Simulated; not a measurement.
## SCF questions for Th

We look at Th: an experimental structure (space group Im-3m), with 1 atom per cell. Source: COD entry 9008553; it may be a high-temperature, high-pressure or metastable form.

```xyz
1
Lattice="-2.0550 2.0550 2.0550 2.0550 -2.0550 2.0550 2.0550 2.0550 -2.0550" Properties=species:S:1:pos:R:3 pbc="T T T"
Th    0.0000    0.0000    0.0000
```

Atoms are numbered from 1 in the order listed.

These are results of DFT, r2SCAN, PAW, plane waves, scalar-relativistic, not measurements.

| Setting | Value |
| --- | --- |
| Plane-wave cutoff | 500 eV |
| k-point mesh | 10×10×10 (Γ-centred) |
| Occupations | Fermi–Dirac smearing, 0.1 eV |
| Valence electrons | 12 |
| Spin | off |

The starting density is a sum of atomic densities corrected by a trained network, so it is already close to self-consistency.

Default run: converged in 7 iterations, with no gap on the k-mesh. The search for lower states is off, and runs that name a mixer don't switch to direct minimisation.

Task: Outcome with linear mixing, β 0.2, no preconditioner (limit 60 iterations)?

Result: Converged in 30 iterations: the same free energy.

Task: Outcome with MSR1 mixing, preconditioner LDOS (limit 60 iterations)?

Result: Converged in 6 iterations: the same free energy.

Task: Change to direct minimisation (limit 150 iterations). Does it converge, and to what?

Result: Converged in 6 iterations: the same free energy.

Task: Change to linear mixing, β 0.1, no preconditioner (limit 60 iterations). Does it converge, and to what?

Result: Converged in 60 iterations: the same free energy.

Task: What happens with tetrahedron occupations (limit 60 iterations)?

Result: Converged in 7 iterations: free energy shifted by +24.5 meV/atom, zero-width estimate shifted by -6.6 meV/atom, pressure -3.2 GPa against -3.0.

Task: Rank these settings by the iterations they needed, fewest first.
A. linear mixing, β 0.1, no preconditioner
B. Broyden, β 0.3, preconditioner local Kerker
C. default SCF settings
D. linear mixing, β 0.2, no preconditioner
E. MSR1 mixing, preconditioner LDOS

Result: E (6), C (7), B (9), D (30), A (60).

Timing: 7 timed runs behind this needed 2.6 to 8.4 s of wall time each (median 2.8 s), on 2 threads of Intel Xeon Platinum 8259CL (Skylake/Cascade Lake). Launch command: `dft run input.yaml --threads 2 --pin off --max-ram 5120MiB --backend cpu --events-out ev --progress --plain --runs-dir out`. The hosts were shared, so the times are rough. The program was a development build.
